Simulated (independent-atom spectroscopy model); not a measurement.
Electron mean free paths of Eu₂O₃

Material: Eu₂O₃, density 8.08 g/cm³ (from a DFT-relaxed cell). Computed with TPP-2M (inelastic) and free-atom Dirac partial waves (elastic, transport); the effective attenuation length for overlayers is L = λ(1 − 0.738 ω) with albedo ω = λ/(λ + λ_tr). The TPP-2M gap parameter is set to 0, which shortens the paths if the solid is an insulator. Both formulas are extrapolated above 2 keV.

Input settings:

```yaml
task: "transport"
elements: ["Eu", "O"]
counts: [2, 3]
density: 8.08   # g/cm^3
electron_energy: [100.0, 200.0, 644.0, 700.0, 1200.0, 1450.0, 5000.0, 8000.0]   # eV
valence_electrons: 34
tpp_gap_parameter: 0.0   # eV
```

TPP-2M valence count per formula unit: 34; free-electron plasmon energy 25.4 eV.

```
energy (eV)  inelastic λ (nm)  elastic (nm)  transport (nm)  albedo  attenuation length (nm)
        100             0.464         0.241           0.973   0.323                    0.353
        200             0.593         0.364            1.47   0.287                    0.467
        644              1.22         0.681            3.09   0.283                    0.965
        700              1.29         0.712            3.31   0.281                     1.03
       1200              1.93         0.962            5.85   0.248                     1.58
       1450              2.23          1.07            7.25   0.235                     1.84
       5000              6.01          2.25            36.9   0.140                     5.39
       8000              8.89          3.03            73.1   0.108                     8.18
```
